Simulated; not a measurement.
## From formation energies to a reaction energy: CaCl5

Level of theory: DFT PBE, scalar-relativistic, plane waves, PAW. Settings: cutoff 420 eV, Γ-centred meshes spaced at most about 0.3 Å⁻¹, and about 0.25 Å⁻¹ or finer for metals (2π included), Gaussian smearing. No spin polarisation.

Formation energies are uncorrected and refer to the elements' standard structures at the same level (Cl₂ as a molecule).

All energies are static (0 K, no zero-point motion). Weakly bound directions are ill-defined at this level, which has no dispersion term (CaCl5 P6/mmm). In CaCl5 P6/mmm an odd number of electrons in the primitive cell allows no gap without spin; a larger cell or a magnetic state could open one. A magnetic state wasn't ruled out in cells without spin, among them CaCl5 P6/mmm.

A trial structure of CaCl5 (reached from: GdCo5 type (P6/mmm); relaxed: space group P6/mmm (No. 191), a = 5.169 Å, c = 8.242 Å) has a formation energy of -0.789 eV/atom. At its composition the lowest mixture among the elements and 2 reference phases computed alike (others may be missing) consists of these:

```
       phase   source  ΔE_f (eV/atom)
   Cl2 (gas)  element           0.000
CaCl2 (Pnnm)      COD          -2.449
```

Problem. Write the balanced decomposition and find its energy per atom, per formula unit and per mole of formula units.

Solution. Balancing Ca and Cl gives 2 CaCl5 → 3 Cl2 + 2 CaCl2. The left side holds 12 atoms, and the products take 6/12 (Cl2) and 6/12 (CaCl2) of them. The mixture therefore lies at 6/12 × (0.000) + 6/12 × (-2.449) = -1.225 eV/atom. The reaction energy is -1.225 − (-0.789) = -0.436 eV/atom. Times 6 atoms that is -2.616 eV per CaCl5, and times 96.485 it is -252 kJ per mole of CaCl5. Decomposition is downhill, so the trial structure is unstable against this mixture. Entropy of the gas would favour the products further at finite temperature.
